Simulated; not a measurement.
**Question.** Each is relaxed and computed with r²SCAN (plane waves, PAW). Which is the only metal?
A. BP, wurtzite
B. LiPS3, C2/m (Pearson symbol mS20)
C. CuI, zinc blende
D. ZrCu2P2, P-3m1 (Zr on 1a, Cu on 2d, P on 2d)

**Answer.** D, ZrCu2P2, P-3m1 (Zr on 1a, Cu on 2d, P on 2d). ZrCu2P2: metal; CuI: gap 1.67 eV (direct); LiPS3: gap 2.12 eV (indirect); BP: gap 1.19 eV (indirect). Not the usual ambient phase: BP, wurtzite. Standing as an ambient phase not checked: ZrCu2P2, P-3m1 (Zr on 1a, Cu on 2d, P on 2d); LiPS3, C2/m (Pearson symbol mS20). All cells were relaxed under the symmetry of their starts (and spin orders); stability against distortions was not tested throughout. Rows with no word on spin ran without spin polarisation. Spin–orbit coupling is left out wherever it is not named.

Potentials: the later of the program's two PAW sets.
